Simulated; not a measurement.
One crystal and one scan (energy against volume) at two levels, r2SCAN+rVV10 (plane waves to 500 eV, PAW, scalar-relativistic) and PBE-D3(BJ) (plane waves to 420 eV, PAW, scalar-relativistic), each from its own relaxed cell and on its own mesh. The cell shown is that of r2SCAN+rVV10.

GaSe (beta-GaS type, space group P6_3/mmc)

```
CELL_PARAMETERS angstrom
      3.75376     0.00000     0.00000
     -1.87688     3.25085     0.00000
      0.00000     0.00000    16.11711
ATOMIC_POSITIONS crystal
  Ga 0.33333 0.66667 0.17457
  Ga 0.66667 0.33333 0.67457
  Ga 0.66667 0.33333 0.82543
  Ga 0.33333 0.66667 0.32543
  Se 0.33333 0.66667 0.60271
  Se 0.66667 0.33333 0.10271
  Se 0.66667 0.33333 0.39729
  Se 0.33333 0.66667 0.89729
```

Equation-of-state scan: isotropic scaling of the cell above, V₀ being its volume. The atoms relax within the cell's symmetry.

The energy includes the smearing's −TS. GaSe was relaxed with its symmetry unable to fall. With the shape held, the modulus is that of even scaling; a crystal free to change shape is softer. Percentages come from the unrounded values.

Results of r2SCAN+rVV10:

| Property | Value |
|---|---|
| Lattice constant a (Å) | 3.754 |
| Lattice constant c (Å) | 16.12 |
| Relaxed volume (Å³/atom) | 24.58 |
| Band gap of the relaxed cell, no spin-orbit coupling (eV) | 1.47 |
| Bulk modulus at fixed cell shape B₀ (third-order Birch-Murnaghan fit) (GPa) | 37.2 |
| Pressure derivative B₀′ (fit) | 5.1 |

**Question.** Estimate the PBE-D3(BJ) values.

**Answer.** 
```csv
quantity,PBE-D3(BJ),r2SCAN+rVV10 − PBE-D3(BJ)
Lattice constant a (Å),3.769,-0.015 (-0.4 %)
Lattice constant c (Å),15.96,+0.16 (+1.0 %)
Relaxed volume (Å³/atom),24.54,+0.04 (+0.2 %)
"Band gap of the relaxed cell, no spin-orbit coupling (eV)",0.87,+0.60 (+69 %)
Bulk modulus at fixed cell shape B₀ (third-order Birch-Murnaghan fit) (GPa),34.3,+2.9 (+8.6 %)
Pressure derivative B₀′ (fit),5.3,-0.2 (-3 %)
```

r2SCAN+rVV10 gives the higher value for: lattice constant c; band gap of the relaxed cell, no spin-orbit coupling; bulk modulus at fixed cell shape B₀. r2SCAN+rVV10 gives the lower value for: lattice constant a. They agree on: relaxed volume (within 0.6 %). Neither level is exact: the differences show how much the result hangs on the functional.

(Under strain, the slope of the energy per volume gives the stress and its curvature an elastic modulus.)
